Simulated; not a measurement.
# Convergence notes, G0W0 on Li2BrCl (ordering on rocksalt)

Li2BrCl, ordered on the rocksalt lattice (R-3m) with 4 atoms a cell, relaxed with r2SCAN; one-shot G0W0 without spin-orbit coupling. (Calculated; spin-unpolarised; the phase may be known or hypothetical.)

```cif
data_structure
_symmetry_space_group_name_H-M 'R-3m:H'
_symmetry_Int_Tables_number 166
_cell_length_a 3.7521
_cell_length_b 3.7521
_cell_length_c 18.3492
_cell_angle_alpha 90.000
_cell_angle_beta 90.000
_cell_angle_gamma 120.000
_cell_volume 223.72
loop_
_atom_site_label
_atom_site_type_symbol
_atom_site_symmetry_multiplicity
_atom_site_Wyckoff_symbol
_atom_site_fract_x
_atom_site_fract_y
_atom_site_fract_z
_atom_site_occupancy
Cl1 Cl 3 a 0.00000 0.00000 0.00000 1
Br1 Br 3 b 0.33333 0.66667 0.16667 1
Li1 Li 6 c 0.00000 0.00000 0.25436 1
```

Gaps are read over the mesh points alone. G0W0 values are finite-basis, finite-mesh values.
```json
{"start": "PBE", "potentials": "PAW", "frequency model": "contour deformation", "mesh": "4×4×4", "empty bands": "121", "screening cutoff (eV)": "80", "Kohn-Sham gap (eV)": "5.08", "G0W0 gap (eV)": "7.18", "rough cost": "70 core-seconds"}
{"start": "PBE", "potentials": "PAW", "frequency model": "contour deformation", "mesh": "4×4×4", "empty bands": "280", "screening cutoff (eV)": "140", "Kohn-Sham gap (eV)": "5.08", "G0W0 gap (eV)": "7.38", "rough cost": "4 core-minutes"}
{"start": "PBE", "potentials": "PAW", "frequency model": "contour deformation", "mesh": "4×4×4", "empty bands": "515", "screening cutoff (eV)": "210", "Kohn-Sham gap (eV)": "5.08", "G0W0 gap (eV)": "7.46", "rough cost": "16 core-minutes"}
{"start": "HSE06", "potentials": "PAW", "frequency model": "contour deformation", "mesh": "4×4×4", "empty bands": "280", "screening cutoff (eV)": "140", "Kohn-Sham gap (eV)": "6.32", "G0W0 gap (eV)": "7.94", "rough cost": "9 core-minutes"}
{"start": "LDA", "potentials": "PAW", "frequency model": "contour deformation", "mesh": "4×4×4", "empty bands": "280", "screening cutoff (eV)": "140", "Kohn-Sham gap (eV)": "4.77", "G0W0 gap (eV)": "7.19", "rough cost": "4 core-minutes"}
{"start": "r2SCAN", "potentials": "PAW", "frequency model": "contour deformation", "mesh": "4×4×4", "empty bands": "280", "screening cutoff (eV)": "140", "Kohn-Sham gap (eV)": "5.91", "G0W0 gap (eV)": "7.76", "rough cost": "5 core-minutes"}
{"start": "PBE", "potentials": "PAW", "frequency model": "Godby-Needs pole", "mesh": "4×4×4", "empty bands": "280", "screening cutoff (eV)": "140", "Kohn-Sham gap (eV)": "5.08", "G0W0 gap (eV)": "7.34", "rough cost": "6 core-minutes"}
{"start": "PBE", "potentials": "PAW", "frequency model": "contour deformation", "mesh": "6×6×6", "empty bands": "121", "screening cutoff (eV)": "80", "Kohn-Sham gap (eV)": "5.08", "G0W0 gap (eV)": "7.17", "rough cost": "10 core-minutes"}
{"start": "PBE", "potentials": "norm-conserving", "frequency model": "contour deformation", "mesh": "4×4×4", "empty bands": "280", "screening cutoff (eV)": "140", "Kohn-Sham gap (eV)": "5.08", "G0W0 gap (eV)": "7.32", "rough cost": "10 core-minutes"}
```

The quasiparticle gap on this mesh is 7.46 eV (direct at Γ), against 5.08 eV from PBE: +2.38 eV. Renormalisation factors Z lie between 0.79 and 0.84.

Raising bands and cutoff together moves the gap by +0.20 eV (80 to 140 eV), then +0.08 eV (140 to 210 eV); the last step is still large, so the basis limit isn't reached. Starting from HSE06 (6.32 eV against PBE's 5.08 eV) gives 7.94 eV, +0.56 eV from G0W0@PBE at the same screening cutoff. Starting from LDA (4.77 eV against PBE's 5.08 eV) gives 7.19 eV, -0.19 eV from G0W0@PBE at the same screening cutoff. Starting from r2SCAN (5.91 eV against PBE's 5.08 eV) gives 7.76 eV, +0.38 eV from G0W0@PBE at the same screening cutoff. The Godby-Needs plasmon pole differs from contour deformation by -0.04 eV. A 6×6×6 mesh in place of 4×4×4 changes the opening over PBE by -0.01 eV (the gap on the mesh by -0.01 eV). Norm-conserving potentials (wave cutoff 1034 eV against 420 eV) shift the quasiparticle gap by -0.06 eV and the PBE gap by 0.00 eV. r2SCAN runs take a wave cutoff of 500 eV.

Hardware used for the timed runs behind this: 2 threads of Arm Neoverse V1. The hosts were shared, and the program was a development build.
